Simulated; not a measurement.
ZnO (wurtzite, space group No. 186) at seven volumes, the unnamed program at the PBE level (PAW), shape and atoms relaxed at each. One row is withheld.

| V (Å³/atom) | P (GPa) | gap on the k-mesh (eV) |
|---|---|---|
| 11.216 | ? | ? |
| 11.586 | 9.15 | 0.83 |
| 11.956 | 4.21 | 0.79 |
| 12.326 | 0.01 | 0.74 |
| 12.695 | -3.56 | 0.70 |
| 13.065 | -6.60 | 0.66 |
| 13.435 | -9.18 | 0.61 |

### Question
Fit the shown pressures and predict the withheld one.

### Answer
P = (3/2)B₀(x^(7/2) − x^(5/2))[1 + (3/4)(B′ − 4)(x − 1)] with x = (V₀/V)^(2/3). Least squares on the six rows gives V₀ = 12.327 Å³/atom, B₀ = 129 GPa, B′ = 4.40. At V = 11.216, x = 1.0650 and P = 15.01 GPa. The run itself gave 14.99 GPa.

### Question
Do the same for the gap.

### Answer
A parabola in y = ln(V/V₀) gives E_g = 0.74 + (-1.5)y + (-1)y² eV; at y = -0.0945 that is 0.87 eV. The run gave 0.88 eV.

Space group P6_3mc (wurtzite). The cell was relaxed with PBE under the symmetry of its start; phonons on a q-mesh show no instability.

Potentials: the later of the program's two PAW sets.
